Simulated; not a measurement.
TiGa3 in space group I4/mmm (No. 139; Ti on 2a, Ga on 4d, Ga on 2b), DFT-PBE with PAW potentials, all energies at zero smearing, with the estimated change up to a 700 eV cutoff added, with one set of potentials and settings (totals compare only within such a set). Cell of 4 atoms (1 Ti, 3 Ga): -13850.234 eV.

```csv
element,reference phase,E (eV/atom)
Ti,"P6/mmm, 3 atoms in the cell",-2499.6763
Ga,"Cmce, 4 atoms in the cell",-3783.0259
```

Formation energy per atom, worked out: (-13850.234 − 1×(-2499.6763) − 3×(-3783.0259))/4 = -0.370 eV/atom (-36 kJ per mol of atoms), at 0 K, without zero-point energy or fitted corrections.

The first step of the workflow began from a Materials Project structure, measured or hypothetical; the Crystallography Open Database files this formula in space group No. 139, but the cells were not matched. Its standing as an ambient phase is unchecked. The cell was relaxed with PBE under the symmetry of its start; whether a distortion lowers the energy is not shown. The run is not spin-polarised. The references are the lowest solids computed at this level, not always the standard phases.

Potentials: the earlier of the program's two PAW sets.
